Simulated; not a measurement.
Ba2ZnOsO6: input and output

input.yaml

```yaml
crystal:
  lattice:
    - [0.0, 4.05860959, 4.05860959]
    - [4.05860959, 0.0, 4.05860959]
    - [4.05860959, 4.05860959, 0.0]
  atoms:
    - { symbol: Os, position: [0.0, 0.0, 0.0], spin: 2.0 }
    - { symbol: Zn, position: [0.5, 0.5, 0.5] }
    - { symbol: Ba, position: [0.25, 0.25, 0.25] }
    - { symbol: Ba, position: [0.75, 0.75, 0.75] }
    - { symbol: O, position: [0.761173187, 0.238826813, 0.238826813] }
    - { symbol: O, position: [0.238826813, 0.761173187, 0.761173187] }
    - { symbol: O, position: [0.238826813, 0.761173187, 0.238826813] }
    - { symbol: O, position: [0.761173187, 0.238826813, 0.761173187] }
    - { symbol: O, position: [0.238826813, 0.238826813, 0.761173187] }
    - { symbol: O, position: [0.761173187, 0.761173187, 0.238826813] }
kpoints:
  mp_grid: { grid: [5, 5, 5], shift: [0, 0, 0] }
  band_path:
    path:
      - [0.0, 0.0, 0.0]
      - [0.5, 0.0, 0.5]
      - [0.625, 0.25, 0.625]
      - [0.375, 0.375, 0.75]
      - [0.0, 0.0, 0.0]
      - [0.5, 0.5, 0.5]
      - [0.5, 0.25, 0.75]
      - [0.5, 0.0, 0.5]
    npoints: 8
magnetization:
  spin_polarized: true
scf:
  occupations: { method: gaussian, width: 0.0103 }
  lower_state_search: "off"
  max_iter: 200
hamiltonian:
  pseudopotentials: { kind: paw }
  xc: r2scan
basis:
  ecutwfc: 500
  fft_grid_basis: typed
output:
  forces: true
  stress: true
  eigenvalues: true
  bader: true
  populations: true
  elf: true
  write_potential: true
  volumetric_format: npy
  dos:
    e_range: [-12, 8]
    de: 0.05
    projected: { site_lists: { Ba: [Ba], O: [O], Os: [Os], Zn: [Zn] } }
checkpoint:
  read: saved_state
```

The run starts from an earlier solution of this cell. Magnetic state (reached from a saved solution, and it need not be the lowest): Os1 up.

Parts of the output:

```
Pseudopotentials: kind: paw
Pseudopotential: Os, paw, valence charge 16, recommended cutoff 500 eV (meta_gga), Os.paw
Pseudopotential: Zn, paw, valence charge 12, recommended cutoff 500 eV (meta_gga), Zn.paw
Pseudopotential: Ba, paw, valence charge 10, recommended cutoff 500 eV (meta_gga), Ba.paw
Pseudopotential: O, paw, valence charge 6, recommended cutoff 500 eV (meta_gga), O.paw
Functional definition: r2SCAN
  exchange = r2scan_x(k0 = k0, k1 = k1, a1 = a1)
  correlation = r2scan_c
Crystal: 10 atoms, lattice volume = 133.709 Å³
Basis set: ecut = 500 eV, 3479 PW (Γ), exchange–correlation on 180×180×180 points (64 copies of the dense FFT grid, shifted against one another)
Bands: 53, of which v1, the nominal top of the filled ones, is band 42 counted from 1 (41 counted from 0)
Symmetry: 48 space group operations
Space group: Fm-3m (ITA 225), of the structure as read, at distance tolerance 5.1e-5 Å
Magnetic group: BNS 225.116 (UNI 1618), of the structure as read, at distance tolerance 5.1e-5 Å
k-points: 10 of 125
Initial density: read from a saved state, or passed on in memory by an earlier SCF of this step, an earlier step, the calling program or the single point that the run made first
Starting moments: Σ|m| = 2 μB on 1 of 10 sites; this step starts from the density that it was given
Functional: x = r2scan, c = r2scan; τ floored in thin density (d = 2e-4 eV/Å³)
Magnetization: 2.0000 μB (43.0000 up, 41.0000 down)
Absolute magnetization: 2.0919 μB (∫|ρ↑−ρ↓|, with the PAW one-centre terms)
Spin contamination: 0.0195 ħ² per cell (⟨S²⟩ above its minimum at these occupations)
Per-site moments (μB) at R_I (Å): [(0.9001, 0.7997), (0.0061, 0.8745), (0.0098, 1.1844), (0.0098, 1.1844), (0.0807, 0.7997), (0.0807, 0.7997), (0.0807, 0.7997), (0.0807, 0.7997), (0.0807, 0.7997), (0.0807, 0.7997)]
Free energy (F): -30069.6027 eV
Harris-Foulkes:  -30069.6027 eV  (|F-HF|=1.39e-8)
Internal energy: -30069.6019 eV  (E = F + TS)
E sigma→0 (E₀):  -30069.6023 eV
Entropy (-TS):   -0.0008 eV (-0.076 meV/atom)
Fermi energy:    11.1836 eV
--- Forces (eV/Å), atoms counted from 1 ---
  atom   1  Os     0.0000     0.0000     0.0000
  atom   2  Zn     0.0000     0.0000     0.0000
  atom   3  Ba     0.0000     0.0000     0.0000
  atom   4  Ba     0.0000     0.0000     0.0000
  atom   5  O     -0.1460     0.0000     0.0000
  atom   6  O      0.1460     0.0000     0.0000
  atom   7  O      0.0000    -0.1460     0.0000
  atom   8  O      0.0000     0.1460     0.0000
  atom   9  O      0.0000     0.0000    -0.1460
  atom  10  O      0.0000     0.0000     0.1460
--- Stress (GPa, compression-positive) ---
       -1.6542       0.0000       0.0000
        0.0000      -1.6542       0.0000
        0.0000       0.0000      -1.6542
  P = ⅓ Tr σ = -1.6542 GPa (-16.542 kbar)
--- Bader charges: 10 sites ---
  site symbol  charge [e]  shift [e]    m [muB]
     0     Os      2.4684     0.0026     1.3268
     1     Zn      1.4216     0.0065     0.0072
     2     Ba      1.6026     0.0000     0.0220
     3     Ba      1.6026     0.0000     0.0220
     4      O     -1.1825     0.0015     0.1037
     5      O     -1.1825     0.0015     0.1037
     6      O     -1.1825     0.0015     0.1037
     7      O     -1.1825     0.0015     0.1037
     8      O     -1.1825     0.0015     0.1037
     9      O     -1.1825     0.0015     0.1037
```

Origin: a known structure type with other elements, at an estimated volume, so it need not be a known compound.

Cost: the run behind this (10 atoms in its input) took 62 s of wall time on 2 threads (processor not recorded). The program was a development build.
